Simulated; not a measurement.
Input:

Input:
```yaml
crystal:
  lattice:
    - [4.267844, 0.0, 0.0]
    - [-2.133922, 3.6960613234, 0.0]
    - [0.0, 0.0, 8.8384661246]
  atoms:
    - { symbol: C, position: [0.333543513, 0.0, 0.8068866637] }
    - { symbol: C, position: [0.666456487, 0.0, 0.8068866637] }
    - { symbol: C, position: [0.0, 0.333543513, 0.8068866637] }
    - { symbol: C, position: [0.0, 0.666456487, 0.8068866637] }
    - { symbol: C, position: [0.333543513, 0.333543513, 0.8068866637] }
    - { symbol: C, position: [0.666456487, 0.666456487, 0.8068866637] }
    - { symbol: C, position: [0.333543513, 0.0, 0.1931133363] }
    - { symbol: C, position: [0.666456487, 0.0, 0.1931133363] }
    - { symbol: C, position: [0.0, 0.333543513, 0.1931133363] }
    - { symbol: C, position: [0.0, 0.666456487, 0.1931133363] }
    - { symbol: C, position: [0.333543513, 0.333543513, 0.1931133363] }
    - { symbol: C, position: [0.666456487, 0.666456487, 0.1931133363] }
    - { symbol: Si, position: [0.0, 0.0, 0.5] }
kpoints:
  mp_grid: { grid: [11, 11, 5] }
basis: { xc_grid: 2 }
hamiltonian:
  xc: pbe
  dispersion: d3bj
  pseudopotentials: { paw: { folder: ./paw }, kind: paw }
scf:
  occupations: { method: gaussian, width: 0.05 }
relax:
  f_tol: 0.01
  max_steps: 60
  cell: { stress_tol: 0.03 }
output: { eigenvalues: true }
```

Output (shortened):

```
Pseudopotential: C, paw, valence charge 4
Pseudopotential: Si, paw, valence charge 4
Functional definition: PBE
Crystal: 13 atoms, lattice volume = 139.420 Å³
Basis set: ecut = 420 eV, 2687 PW (Γ), exchange–correlation on 60×60×120 points (8 copies of the dense FFT grid, shifted against one another)
Bands: 39, of which v1, the nominal top of the filled ones, is band 26 counted from 1 (25 counted from 0)
Symmetry: 24 space group operations
Space group: P6/mmm (ITA 191), of the structure as read, at distance tolerance 5.2e-5 Å
k-points: 48 of 605
SCF 1 converged in 10 iterations: F = -3645.223598 eV  dr2 = 7.24e-8
relax step   1: F+E_penalty+E_count = -3645.22359775 eV  Δ(F+E_penalty+E_count) = +0.000e0 eV  max|allowed force component| = 1.170e-2 eV/Å  Δτ_max = 0.0000 Å  P = +0.013 GPa  Ω = 139.420 Å³  (10 SCF iters, dr2 threshold 1.00e-7 eV, accepted)
Crystal: 13 atoms, lattice volume = 138.987 Å³
SCF 2 converged in 7 iterations: F = -3645.219996 eV  dr2 = 5.22e-8
relax step   2: F+E_penalty+E_count = -3645.21999628 eV  Δ(F+E_penalty+E_count) = +3.601e-3 eV  max|allowed force component| = 2.778e-2 eV/Å  Δτ_max = 0.0489 Å  P = -0.052 GPa  Ω = 138.987 Å³  energy of the carried Pulay correction = +6.916e-4 eV  (7 SCF …
Crystal: 13 atoms, lattice volume = 139.466 Å³
SCF 3 converged in 10 iterations: F = -3645.224787 eV  dr2 = 4.77e-12
relax step   3: F+E_penalty+E_count = -3645.22478684 eV  Δ(F+E_penalty+E_count) = -1.189e-3 eV  max|allowed force component| = 1.219e-2 eV/Å  Δτ_max = 0.0138 Å  P = -0.027 GPa  Ω = 139.466 Å³  energy of the carried Pulay correction = -7.290e-5 eV  (10 SCF iters, accepted)
Crystal: 13 atoms, lattice volume = 139.612 Å³
Basis set: ecut = 420 eV, 2723 PW (Γ), exchange–correlation on 60×60×120 points (8 copies of the dense FFT grid, shifted against one another)
SCF 4 converged in 5 iterations: F = -3645.224678 eV  dr2 = 9.61e-9
relax step   4: F+E_penalty+E_count = -3645.22467780 eV  Δ(F+E_penalty+E_count) = +1.090e-4 eV  max|allowed force component| = 2.507e-3 eV/Å  Δτ_max = 0.0003 Å  P = +0.157 GPa  Ω = 139.612 Å³  energy of the carried Pulay correction = -3.062e-4 eV  (5 SCF …
Crystal: 13 atoms, lattice volume = 139.720 Å³
SCF 5 converged in 5 iterations: F = -3645.224602 eV  dr2 = 3.78e-8
relax step   5: F+E_penalty+E_count = -3645.22460165 eV  Δ(F+E_penalty+E_count) = +7.615e-5 eV  max|allowed force component| = 5.053e-4 eV/Å  Δτ_max = 0.0036 Å  P = +0.053 GPa  Ω = 139.720 Å³  energy of the carried Pulay correction = -4.792e-4 eV  (5 SCF …
Crystal: 13 atoms, lattice volume = 139.832 Å³
Basis set: ecut = 420 eV, 2735 PW (Γ), exchange–correlation on 60×60×120 points (8 copies of the dense FFT grid, shifted against one another)
SCF 6 converged in 5 iterations: F = -3645.224437 eV  dr2 = 4.78e-9
relax step   6: F+E_penalty+E_count = -3645.22443688 eV  Δ(F+E_penalty+E_count) = +1.648e-4 eV  max|allowed force component| = 5.564e-4 eV/Å  Δτ_max = 0.0003 Å  P = -0.008 GPa  Ω = 139.832 Å³  energy of the carried Pulay correction = -6.563e-4 eV  (5 SCF …
Crystal: 13 atoms, lattice volume = 139.832 Å³
SCF 7 converged in 5 iterations: F = -3645.225173 eV  dr2 = 4.57e-11
relax step   7: F+E_penalty+E_count = -3645.22517269 eV  Δ(F+E_penalty+E_count) = -7.358e-4 eV  max|allowed force component| = 5.577e-4 eV/Å  Δτ_max = 0.0000 Å  P = +0.000 GPa  Ω = 139.832 Å³  stress off target by 4.30e-2 GPa  SCF on the basis re-selected at …
Crystal: 13 atoms, lattice volume = 139.962 Å³
SCF 8 converged in 5 iterations: F = -3645.224962 eV  dr2 = 3.20e-9
relax step   8: F+E_penalty+E_count = -3645.22496161 eV  Δ(F+E_penalty+E_count) = +2.111e-4 eV  max|allowed force component| = 3.309e-4 eV/Å  Δτ_max = 0.0003 Å  P = +0.002 GPa  Ω = 139.962 Å³  energy of the carried Pulay correction = -2.321e-4 eV  (5 SCF …
Crystal: 13 atoms, lattice volume = 139.962 Å³
SCF 9 converged in 5 iterations: F = -3645.225174 eV  dr2 = 2.32e-11
relax step   9: F+E_penalty+E_count = -3645.22517441 eV  Δ(F+E_penalty+E_count) = -2.128e-4 eV  max|allowed force component| = 3.296e-4 eV/Å  Δτ_max = 0.0000 Å  P = +0.003 GPa  Ω = 139.962 Å³  stress off target by 8.09e-3 GPa  SCF on the basis re-selected at …
SCF converged after 5 iterations
Stability not checked: this state was not tested for a lower state beside it, because too few of the mixer's solves of this state at the end of the SCF gave a …
Free energy (F): -3645.225174 eV
Harris-Foulkes:  -3645.225174 eV  (|F-HF|=2.73e-12)
Internal energy: -3645.222444 eV  (E = F + TS)
E sigma→0 (E₀):  -3645.223809 eV
Entropy (-TS):   -0.002730 eV (-0.210 meV/atom)
Fermi energy:    6.446101 eV
--- Per-component energies (eV) ---
  E_band       = -152.522244
  E_kinetic    = 1098.298724
  E_local      = -2946.141875  (includes V_loc(G=0)·N_el)
  E_nonlocal   = 304.153424
  E_hartree    = 1111.751525
  E_xc         = -617.287649
  E_vxc        = -737.971366  (∫ρ·V_xc dr)
  E_paw        = -1711.340642  (= ΣΔE_a)
  E_vpaw       = -94.364618  (= ΣTr[D̂ρ^β])
  E_aug_tail   = 0.000250  (compensation charges beyond the density's cutoff)
  E_ewald      = -882.446305
  E_disp       = -2.209895  (pairwise vdW)
  E_smearing   = -0.002730  (= −TS)
  E_closure    =  0.000000  (closes the sum)
  Σ components = -3645.225174   (vs F -3645.225174, Δ=0.00e0)
--- Forces (eV/Å), atoms counted from 1 ---
  atom   1  C      0.00032962     0.00000000     0.00001179
  atom   2  C     -0.00032962     0.00000000     0.00001179
  atom   3  C     -0.00016481     0.00028546     0.00001179
  atom   4  C      0.00016481    -0.00028546     0.00001179
  atom   5  C      0.00016481     0.00028546     0.00001179
  atom   6  C     -0.00016481    -0.00028546     0.00001179
  atom   7  C      0.00032962     0.00000000    -0.00001179
  atom   8  C     -0.00032962     0.00000000    -0.00001179
  atom   9  C     -0.00016481     0.00028546    -0.00001179
  atom  10  C      0.00016481    -0.00028546    -0.00001179
  atom  11  C      0.00016481     0.00028546    -0.00001179
  atom  12  C     -0.00016481    -0.00028546    -0.00001179
  atom  13  Si     0.00000000     0.00000000     0.00000000
  max |Σ_I F_I| component: 3.24e-17 eV/Å
--- Stress (GPa, compression-positive) ---
        0.001086       0.000000       0.000000
        0.000000       0.001086       0.000000
        0.000000       0.000000       0.008087
  P = ⅓ Tr σ = 0.0034 GPa (0.034 kbar)
--- Band table (eV; the first three rows and the last of 48) ---
  k-point 0: bands = ["-13.8507", "-13.7116", "-6.8889", "-6.8889", "-6.8535", "-6.8535", "-6.8031", "-6.8031", "-6.7675", "-6.7675", "-4.8888", "-4.8160", "-4.8111", "-4.7501", "-2.9625", "-1.6420", "-0.0746", "2.7531", "2.7531", "2.7688", "2.7688", …
  k-point 1: bands = ["-13.8493", "-13.7131", "-6.8882", "-6.8882", "-6.8532", "-6.8532", "-6.8038", "-6.8038", "-6.7677", "-6.7677", "-4.8849", "-4.8197", "-4.8109", "-4.7502", "-2.8779", "-1.8532", "0.0950", "2.7528", "2.7528", "2.7686", "2.7686", "5.1462", …
  k-point 2: bands = ["-13.8470", "-13.7157", "-6.8872", "-6.8872", "-6.8528", "-6.8528", "-6.8049", "-6.8049", "-6.7682", "-6.7682", "-4.8774", "-4.8271", "-4.8106", "-4.7505", "-2.6357", "-2.2556", "0.3287", "2.7529", "2.7529", "2.7686", "2.7686", "5.2815", …
  k-point 47: bands = ["-11.4757", "-11.4370", "-11.3643", "-11.3208", "-10.7612", "-10.6518", "-4.6824", "-4.6164", "-3.4858", "-3.4826", "-3.4277", "-3.4238", "-0.8610", "-0.2243", "-0.2004", "0.0214", "0.0367", "0.0476", "0.0609", "0.2603", "0.4284", …
--- Relaxed structure (7 steps of the walk, 6 accepted, 2 SCFs on fresh bases) ---
  F+E_penalty+E_count = -3645.22517441 eV   max|allowed force component| = 3.296e-4 eV/Å   (the final SCF, on the basis selected at the relaxed cell)
  cell:  # Å, volume = 139.9616 Å³
    - [4.266814813431139, 0.0, -3.260401616389272e-19]
    - [-2.1334074067155697, 3.695170021675127, 1.630200808194635e-19]
    - [-6.75210931772688e-19, 0.0, 8.87708806881975]
  atoms:
    - { symbol: C, position: [0.33348712807343744, 0.0, 0.8088022168108595] }
    - { symbol: C, position: [0.6665128719265628, 0.0, 0.8088022168108595] }
    - { symbol: C, position: [-5.5383160652263486e-17, 0.33348712807343733, 0.8088022168108595] }
    - { symbol: C, position: [-5.5383160652263486e-17, 0.6665128719265627, 0.8088022168108595] }
    - { symbol: C, position: [0.3334871280734374, 0.33348712807343733, 0.8088022168108595] }
    - { symbol: C, position: [0.6665128719265627, 0.6665128719265627, 0.8088022168108595] }
    - { symbol: C, position: [0.33348712807343744, 0.0, 0.19119778318914063] }
    - { symbol: C, position: [0.6665128719265628, 0.0, 0.19119778318914063] }
    - { symbol: C, position: [-5.548089474275647e-17, 0.33348712807343733, 0.19119778318914063] }
    - { symbol: C, position: [-5.548089474275647e-17, 0.6665128719265627, 0.19119778318914063] }
    - { symbol: C, position: [0.3334871280734374, 0.33348712807343733, 0.19119778318914063] }
    - { symbol: C, position: [0.6665128719265627, 0.6665128719265627, 0.19119778318914063] }
    - { symbol: Si, position: [0.0, 0.0, 0.5000000000000001] }
```

Cost: about 3 core-minutes (a rough figure) on shared cores.

The start of the workflow was typed in or built on a structure type; neither database checked (COD, Materials Project) lists it. Whether it is the stable phase at ambient conditions was not checked. Symmetry was held in the PBE+D3(BJ) relaxation; whether a distortion lowers the energy is not shown. The run was not spin-polarised, and the weakly bound Si atom between the carbon sheets may carry a moment, so a magnetic state could lie lower. Its formation energy is positive at this level, so the cell may be metastable or incomplete.

Potentials: the earlier of the program's two PAW sets.

The program is a plane-wave DFT code.
